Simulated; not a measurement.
Bi$_{2}$NiTe$_{4}$:
```
CELL_PARAMETERS angstrom
      4.22289     0.00000     0.00000
     -2.11145     3.65713     0.00000
      0.00000     0.00000    48.00000
ATOMIC_POSITIONS crystal
  Te 0.00000 0.00000 0.61073
  Bi 0.66667 0.33333 0.42619
  Te 0.66667 0.33333 0.52840
  Bi 0.33333 0.66667 0.57381
  Te 0.33333 0.66667 0.47160
  Ni 0.00000 0.00000 0.50000
  Te 0.00000 0.00000 0.38927
```
The run is spin-polarised; directions of the spins, atom by atom: 0 0 0 0 0 ↑ 0.
Free-standing layer in the xy plane with vacuum along z and no interaction between images.

Relaxed with r²SCAN+D4. Special points in fractions of this cell's reciprocal vectors: Γ (0.000, 0.000, 0.000); M (0.500, 0.000, 0.000); K (0.333, 0.333, 0.000).

Problem. List the band energies nearest the valence-band maximum at these points for DFT-r²SCAN+D4 with PAW potentials.

Solution. In eV from the valence-band maximum; about four levels below and three above (degenerate sets whole), none deeper than 8.9 eV; points with the same levels are listed once.

| k | below | above |
|---|---|---|
| Γ ↑ | -0.68 -0.68 -0.40 -0.28 -0.28 | 1.40 1.65 1.65 |
| M ↑ | -1.99 -1.39 -0.69 -0.33 | 1.05 1.89 2.16 |
| K ↑ | -2.08 -2.08 -1.98 -0.49 -0.49 | 1.71 2.14 2.14 |
| Γ ↓ | -1.09 -0.52 -0.52 -0.24 | 0.91 0.91 1.45 |
| M ↓ | -1.74 -1.57 -1.28 -1.21 | 0.74 0.89 1.19 |
| K ↓ | -1.57 -1.57 -1.45 -1.45 | 0.78 0.78 1.87 |

Space group P-3m1 (MnBi2Te4-type). The layer was typed in or built on a layer type; whether it exists free-standing was not checked. The cell was relaxed with r²SCAN+D4 under the symmetry of its start; its stability against distortions is not shown here. Spin order of the final state: ferromagnetic, the only order run, not a proven ground state. The cell computed holds one magnetic atom, so no antiferromagnetic order was within reach. Other orbital occupations within this spin state were not tried. No Hubbard U is applied. Scalar-relativistic: spin–orbit coupling is off unless named, which matters more the heavier the elements.

Potentials: the later of the program's two PAW sets.
